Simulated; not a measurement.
TaTe (CsCl type), relaxed and computed with several functionals (plane waves, PAW).

```csv
functional,a (Å),ΔH_f (eV/atom),B₀ by P(V) fit (GPa)
r²SCAN,3.405,0.22,153
PBE,…,…,…
PBEsol,3.377,0.10,161
```

Task: Some entries are withheld; supply them.

Result: 
- PBE, a (Å): 3.419
- PBE, ΔH_f (eV/atom): 0.21
- PBE, B₀ by P(V) fit (GPa): 145

Typed or built starts, not in the databases checked: TaTe, CsCl type. All cells were relaxed under the symmetry of their starts (and spin orders); stability against distortions was not tested throughout. Named crystals with no word on spin ran without spin polarisation. Spin–orbit coupling is left out wherever it is not named.

Potentials: the earlier of the program's two PAW sets. The files were generated under PBE; for other functionals the program regenerates the frozen cores, and for LDA and PBEsol the local potential too.

The program is a plane-wave DFT code.

Formation energies count from the lowest solids of the elements computed at the same level, not from gases.
